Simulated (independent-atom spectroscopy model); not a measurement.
Simulated: angle-resolved photoelectron peak ratio of a uniform film on a substrate, with effective attenuation lengths from TPP-2M inelastic mean free paths (nominal band gaps) corrected for elastic scattering by the single-scattering albedo, Dirac-Hartree-Slater cross sections, magic-angle geometry in the dipole approximation. Angles are from the surface normal. Film Ti (4.03 g/cm³) on Al₂O₃ (3.95 g/cm³), photon energy 5414.7 eV, peaks Ti 1s (film) and Al 1s (substrate).

Attenuation lengths: 0.950 nm for the film peak in the film, 6.07 nm for the substrate peak in the film and 6.94 nm in the substrate.

**Question.** The model is R = R∞·[1 − exp(−d/(L_f cos θ))]/exp(−d/(L_s cos θ)), with L_f and L_s the lengths of the film and substrate peaks in the film, and R∞ = 0.9250 the ratio of the two bulk signals. How thick is the film?

```
emission angle (°)  film/substrate ratio
                 0                  1.30
                10                  1.31
                20                  1.35
                30                  1.42
                40                  1.53
                45                  1.62
                50                  1.73
                55                  1.88
```

**Answer.** d = 2.5 nm. At normal emission 1 − exp(−d/L_f) = 0.928 and exp(−d/L_s) = 0.663, which gives R ≈ 1.30.
